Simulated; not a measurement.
Calculated with an electronic-structure code: MgTl, settings compared

Run with:

```bash
dft run input.yaml --threads 1 --pin off --max-ram 2560MiB --backend cpu --events-out ev --progress --plain --runs-dir out
```

input.yaml:

```yaml
crystal:
  lattice:
    - [3.524013, 0.0, 0.0]
    - [0.0, 3.524013, 0.0]
    - [0.0, 0.0, 3.524013]
  atoms:
    - { symbol: Mg, position: [0.5, 0.5, 0.5] }
    - { symbol: Tl, position: [0.0, 0.0, 0.0] }
  symmetry: { tolerance: 0.0003 }
kpoints:
  mp_grid: { grid: [5, 5, 5], shift: [0, 0, 0] }
magnetization:
  spin_polarized: false
scf:
  occupations: { method: methfessel_paxton, width: 0.0182 }
hamiltonian:
  pseudopotentials: { kind: paw }
  xc: pbesol
basis:
  ecutwfc: 420
output:
  forces: true
  stress: true
  eigenvalues: true
  write_density: true
  write_potential: true
  elf: true
  volumetric_format: npy
```

Origin of the cell: a known structure type with other elements, at an estimated volume, so it need not be a known compound.

Output of this run (shortened):

```
Pseudopotentials: kind: paw
Pseudopotential: Mg, paw, valence charge 10, recommended cutoff 420 eV (normal), Mg.paw
Pseudopotential: Tl, paw, valence charge 13, recommended cutoff 420 eV (normal), Tl.paw
Functional definition: PBEsol
  exchange = pbesol_x
  correlation = pbesol_c
Crystal: 2 atoms, lattice volume = 43.764 Å³
Basis set: ecut = 420 eV, 847 PW (Γ), exchange–correlation on 48×48×48 points (8 copies of the dense FFT grid, shifted against one another)
Bands: 16, of which v1, the nominal top of the filled ones, is band 12 counted from 1 (11 counted from 0)
Symmetry: 48 space group operations
Space group: Pm-3m (ITA 221), of the structure as read, at distance tolerance 1.1e-3 Å
k-points: 10 of 125
[… 4 lines left out …]
Initial density: superposition of atomic densities (neutral atoms: chi_scale 0, normalization atom), corrected by the library's trained network
Functional: x = pbesol(κ = 0.804, μ = 0.123457), c = pbesol(β = 0.046)
SCF iter   1: F=—  HF=-13207.843823 eV  Δρ=3.37e-3  dr2=7.25e-3
SCF iter   2: F=—  HF=-13207.839990 eV  S|Δr|=    0.00e0  Δρ=1.15e-3  dr2=5.44e-4  defer=7
SCF iter   3: F=—  HF=-13207.839808 eV  S|Δr|=    0.00e0  Δρ=2.04e-4  dr2=3.24e-5  defer=7
SCF iter   4: F=—  HF=-13207.839825 eV  S|Δr|=    0.00e0  Δρ=7.25e-5  dr2=1.28e-6  defer=7
SCF iter   5: F=-13207.839825 eV  HF=-13207.839826 eV  S|Δr|=    0.00e0  Δρ=9.95e-6  dr2=6.18e-8
SCF 1 converged in 5 iterations: F = -13207.839825 eV  dr2 = 6.18e-8
SCF converged after 5 iterations
Stability not checked: this state was not tested for a lower state beside it, because cold or Methfessel-Paxton smearing, or corrected tetrahedra, fill the levels in a way that the test cannot read (fill_not_monotonic; […]
Free energy (F): -13207.839825 eV
Harris-Foulkes:  -13207.839826 eV  (|F-HF|=1.87e-8)
Internal energy: -13207.839880 eV  (E = F + TS)
E sigma→0 (E₀):  -13207.839839 eV
Entropy (-TS):   0.000054 eV (0.027 meV/atom)
Fermi energy:    10.138447 eV
--- Per-component energies (eV) ---
  E_band       = -309.514327
  E_kinetic    = 411.503905
  E_local      = -2328.971634  (includes V_loc(G=0)·N_el)
  E_nonlocal   = 414.885194
  E_hartree    = 837.852626
  E_xc         = -258.687976
  E_vxc        = -181.185785  (∫ρ·V_xc dr)
  E_paw        = -10299.188896  (= ΣΔE_a)
  E_vpaw       = -301.454531  (= ΣTr[D̂ρ^β])
  E_aug_tail   = 0.000032  (compensation charges beyond the density's cutoff)
  E_ewald      = -1985.330259
  E_core_change = 0.097127  (= ΣΔE_core)
  E_smearing   = 0.000054  (= −TS)
  Σ components = -13207.839825   (vs F -13207.839825, Δ=0.00e0)
--- Forces (eV/Å), atoms counted from 1 ---
  atom   1  Mg     0.000000     0.000000     0.000000
  atom   2  Tl    -0.000000     0.000000    -0.000000
  max |Σ_I F_I| component: 0.0 eV/Å
--- Stress (GPa, compression-positive) ---
        4.308944      -0.000000       0.000000
       -0.000000       4.308944       0.000000
        0.000000       0.000000       4.308944
  P = ⅓ Tr σ = 4.3089 GPa (43.089 kbar)
```

The same input was run again with these changes:

1. `basis.xc_grid` default → 2
2. `crystal.symmetry` { tolerance: 0.0003 } → { detect: false }
3. `hamiltonian.dispersion` default → d3bj
4. `basis.ecutwfc` 420 → "18.4 Ry"; `scf.mixing.algorithm` default → broyden; `scf.mixing.beta` default → 0.7; `scf.mixing.ndim` default → 16; `kpoints.mp_grid.grid` [5, 5, 5] → [2, 2, 2]

| run | end | SCF iterations | P (GPa) | max force component (eV/Å) | gap on mesh (eV) | moment (μB) | ΔE(σ→0) (meV/atom) |
| --- | --- | --- | --- | --- | --- | --- | --- |
| base | converged | 5 | 4.31 | 0.000 | none | – | 0 |
| 1 | converged | 5 | 4.31 | 0.000 | none | – | 0.00 |
| 2 | converged | 5 | 4.31 | 0.000 | none | – | 0.00 |
| 3 | converged | 5 | 1.43 | 0.000 | none | – | – |
| 4 | converged | 6 | -4.15 | 0.000 | none | – | 36.15 |

Energies are compared only where functional, datasets, charge and starting cell are the same.

Not properties of the system: run 4 (too coarse or loose: `basis.ecutwfc` = "18.4 Ry", `kpoints.mp_grid.grid` = [2, 2, 2]).

Caveats of the base run: no moments, though an odd count or open d shells may carry them; no spin-orbit coupling, though heavy elements are present; the k mesh is coarse if the cell is a metal.

Run 4: the cutoff lies below the datasets' advice.

The base run took 0.94 s on 1 thread of Arm Neoverse V1, with other jobs on the host, peak memory 0.27 GiB, from the program's own first density.
